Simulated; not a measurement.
Values for one crystal, relaxed and computed with PBE in a plane-wave PAW code; other levels are named.

* **Volume per atom**: 20.76 Å³
* **Electronic character**: metallic (no gap)
* **Density of states at the Fermi level**: 0.62 states/eV per atom (mean over ±0.08 eV)
* **Pressure derivative B′**: 2.8
* **Bulk modulus (Birch–Murnaghan fit)**: 415 kbar

Pick the material that matches.
A) Ge, diamond
B) Si, Ia-3 (Si on 16c)
C) P, diamond
D) Sb, A7 (α-As type)

C, P, diamond

Space group Fd-3m (diamond). The start of the workflow was typed in or built on a structure type; neither database checked (COD, Materials Project) lists it. It is not the phase usual at ambient conditions (space group No. 64). The PBE relaxation kept the symmetry of its start; its stability against distortions is not shown here.

Potentials: the earlier of the program's two PAW sets.
